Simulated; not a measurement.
# PtS-type AcSb

Level of theory: DFT, PBE, scalar-relativistic, no spin polarisation; plane waves to 600 eV with PAW datasets, Γ-centred 6×6×6 mesh, 0.05 eV Gaussian smearing; PAW files: the program's generated set soft_2.

```
CELL_PARAMETERS angstrom
5.75502 0.00000 0.00000
0.00000 5.75502 0.00000
0.00000 0.00000 6.45380
ATOMIC_POSITIONS crystal
Ac 0.00000 0.50000 0.00000
Ac 0.50000 0.00000 0.50000
Sb 0.00000 0.00000 0.25000
Sb 0.00000 0.00000 0.75000
```

The start was a prototype's sites filled with these elements, not a measured cell.

Path: Γ–X–M–Γ–Z–R–A–Z | X–R | M–A, with Γ = (0.000, 0.000, 0.000), X = (0.000, 0.500, 0.000), M = (0.500, 0.500, 0.000), Z = (0.000, 0.000, 0.500), R = (0.000, 0.500, 0.500), A = (0.500, 0.500, 0.500) in reciprocal vectors of the calculation's cell.

Problem. Is it a metal or an insulator, and if it has a gap, where are the band edges on this path?

Solution. A metal: bands cross the Fermi level.

Bands as a text map, energy in eV from the Fermi level (dashes), each leg drawn with the same width:
```
  3.75 |******************** *******************************************  *
  3.50 |**** **    ******* **************    **********  *  *****  **** ***
  3.25 |*** *  ***** *** *******     ******** **** **   * ***** *********  
  3.00 |  **        ****  **           *** ***   **  ***       *  ***   ***
  2.75 |********   * **********         ******            ***   ********   
  2.50 |******  * * **  ** ******     **    **   **  ***     ** *       ***
  2.25 |****  *  * *     ***************  **  ******* * **     ****     ***
  2.00 |****************** **** **  ************** * * *****************   
  1.75 | *******   **   * ***  *  **   **********   *     *********        
  1.50 |   * ***   * *** * *    *******    **   *****    *** *  *****    **
  1.25 |        * *             * ** **   *          * **      **    * **  
  1.00 |  ***   ****     **** ****     *              *      ***      *    
  0.75 |** ***** ** *   ** * *   *      **                *****      *     
  0.50 | **   ***********   *            **               ******   *****   
  0.25 |*          *** *     *****      *  ***********          ***    ****
  0.00 |---------**---*-*---------*----*-----****-----*---------*--*******-
 -0.25 |      ***        *         *  *******          *  *********        
 -0.50 |     *       **   *        ***                  **       * *     * 
 -0.75 |    *    ***** *           *    *********               *** *      
 -1.00 |   *  ***   *   *  *      *******    *  *************  *     *    *
 -1.25 | **  *     *     *  *   **  *****     **        **   **       *    
 -1.50 |*  **     *       *  ***      *  ****          *    * **  *    * * 
 -1.75 |*****   **         ***             * **            *    ***     *  
 -2.00 |*********          ****    *   * ** ****      *   **    *       ** 
 -2.25 |  *      *         *   **      **      *******      *             *
 -2.50 |   *      *       *      ********     ***   ******   ***       *   
 -2.75 |    *            **             ****** *****            ***   *  **
 -3.00 |           *    **       *        *****               * ***     *  
        Γ      X      M      Γ      Z      R      A      ZX       RM      A
```

Run time: 86 s on 2 threads of Intel(R) Xeon(R) Platinum 8488C (Sapphire Rapids), on a shared host, peak memory 2 GiB.

Scalar-relativistic only: spin–orbit splittings of the heavy atoms' levels are missing.
